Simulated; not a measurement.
**zincblende-structured RaS**

Computed with an electronic-structure code (plane waves, PAW, 600 eV cutoff): LDA, scalar-relativistic, no spin polarisation, 8×8×8 k-mesh, Gaussian smearing of 0.05 eV; PAW files: the program's generated set soft_2.

```cif
data_structure
_symmetry_space_group_name_H-M 'P 1'
_symmetry_Int_Tables_number 1
_cell_length_a 4.9990
_cell_length_b 4.9990
_cell_length_c 4.9990
_cell_angle_alpha 60.000
_cell_angle_beta 60.000
_cell_angle_gamma 60.000
_cell_volume 88.34
loop_
_atom_site_label
_atom_site_type_symbol
_atom_site_fract_x
_atom_site_fract_y
_atom_site_fract_z
_atom_site_occupancy
Ra1 Ra 0.00000 0.00000 0.00000 1
S1 S 0.25000 0.25000 0.25000 1
```

This is a trial structure: the heavier alkaline earths' oxides and chalcogenides take the rock-salt structure.

The cell above was scaled in volume, its shape and atoms being fixed by the lattice's symmetry. Energies are counted from the cell above.

Cell and atoms are those of this level's equilibrium.

| V (Å³/atom) | ΔE (meV/atom) | P (GPa) | gap on the mesh (eV) |
| --- | --- | --- | --- |
| 42.40 | 6.9 | 1.30 | 1.92 |
| 43.28 | 1.6 | 0.61 | 1.91 |
| 44.17 | 0.0 | -0.01 | 1.90 |
| 45.05 | 1.6 | -0.57 | 1.89 |
| 45.94 | ? | ? | ? |

Task: Fill in the withheld row.

Result: ΔE (meV/atom): 6.2, P (GPa): -1.08, gap on the mesh (eV): 1.88.

Task: What do the points give for the equilibrium volume, the bulk modulus and its pressure derivative (third-order Birch–Murnaghan)?

Result: V0 = 44.15 Å³/atom, B0 = 30 GPa, B0′ = 4.0.

B0·V0 = 29.6 GPa × 44.15 Å³ = 8.16 eV/atom sets the scale: near the minimum ΔE ≈ ½ B0 V0 x², with x = V/V0 − 1, and a pressure of 0.30 GPa squeezes the volume by about 1 %. At the ends of the curve: x = −4.0 % predicts 6.4 meV/atom and the run gives 6.9; x = +4.0 % predicts 6.6 meV/atom and the run gives 6.2. The lopsidedness is anharmonic: atoms resist being pushed together more than being pulled apart.

Kohn–Sham gaps of semilocal functionals lie under measured ones, often by a third or more. Spin–orbit coupling, which matters for such heavy elements, is left out.

Time and hardware: 5 of the runs behind this (LDA single point; inputs of 2 atoms) took 3.5 to 13 s of wall time each (median 3.7 s), on 4 threads (processor not recorded). The program was a development build.
